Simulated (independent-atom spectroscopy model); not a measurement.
X-ray reflectivity of CdTe / WO₃ / Cu / Zr / SrTiO₃

Simulated: specular X-ray reflectivity by Parratt recursion with Névot-Croce roughness and Henke factors; no beam divergence or background; θ is the grazing angle of incidence, not 2θ. Photon energy 8047.8 eV; layers from the top.

| layer | density (g/cm³) | thickness (nm) | roughness of its top (nm) |
| --- | --- | --- | --- |
| CdTe | 5.49 | 48.2 | 0.25 |
| WO₃ | 6.8 | 14.4 | 0.47 |
| Cu | 8.73 | 11.8 | 0.27 |
| Zr | 6.27 | 48.5 | 0.93 |
| SrTiO₃ | 5.12 | substrate | 0.37 |

```
θ (°)  log₁₀ R
 0.06    -0.02
 0.07    -0.02
 0.08    -0.03
 0.09    -0.03
  0.1    -0.03
 0.11    -0.04
 0.12    -0.04
 0.13    -0.05
 0.14    -0.05
 0.15    -0.05
 0.16    -0.06
 0.17    -0.06
 0.18    -0.07
 0.19    -0.08
  0.2    -0.08
 0.21    -0.09
 0.22    -0.10
 0.23    -0.11
 0.24    -0.12
 0.25    -0.13
 0.26    -0.15
 0.27    -0.17
 0.28    -0.20
 0.29    -0.24
  0.3    -0.30
 0.31    -0.40
 0.32    -0.51
 0.33    -0.64
 0.34    -0.85
 0.35    -0.83
 0.36    -0.87
 0.37    -1.24
 0.38    -1.11
 0.39    -1.05
  0.4    -1.50
 0.41    -1.46
 0.42    -1.15
 0.43    -1.23
 0.44    -1.82
 0.45    -1.95
 0.46    -1.47
 0.47    -1.40
 0.48    -1.59
 0.49    -2.02
  0.5    -1.99
 0.51    -1.87
 0.52    -1.91
 0.53    -1.92
 0.54    -1.97
 0.55    -2.00
 0.56    -2.06
 0.57    -2.26
 0.58    -2.21
 0.59    -2.07
  0.6    -2.16
 0.61    -2.36
 0.62    -2.48
 0.63    -2.38
 0.64    -2.14
 0.65    -2.08
```

The reflectivity stays below one half from 0.31° on. Away from its ends the grid shows 6 minima deeper than 0.02 in log₁₀ R, and log₁₀ R is -2.1 at 0.65°. Above the critical angle this step would barely resolve the fastest fringes.
